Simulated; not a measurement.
In the unnamed program at the PBE level (PAW), SiO2 in the hexagonal phase (P6_3/mmc; Si on 2c, O on 4f) relaxes to a = 2.624 Å, c = 11.652 Å. Si has 6 nearest neighbours from 1.86 Å (trigonal prismatic); O has 3 nearest neighbours from 1.86 Å (trigonal pyramidal). Its formation energy from the elements is -1.69 eV/atom, with no fitted shifts.

It is gapped at this level: 3.19 eV (indirect). The valence maximum lies on the K–Γ line, 5 % of the way from K and the conduction minimum at Γ. Electrons at the band edge weigh 0.33 along x (mₑ).

The cell is a constructed one: a structure type filled with these elements; the Crystallography Open Database files this formula in space group No. 194, but the cells were not matched. It is not the phase usual at ambient conditions (space group No. 92, 152, 154). Symmetry was held in the PBE relaxation; whether a distortion lowers the energy is not shown. The volume moved by 58 % from the start of the relaxation. A crystal of weakly bound layers computed without a dispersion correction: the cell and the soft elastic constants depend strongly on that. The references are the lowest solids computed at this level, not always the standard phases (solids in place of the gases).

Potentials: the later of the program's two PAW sets.
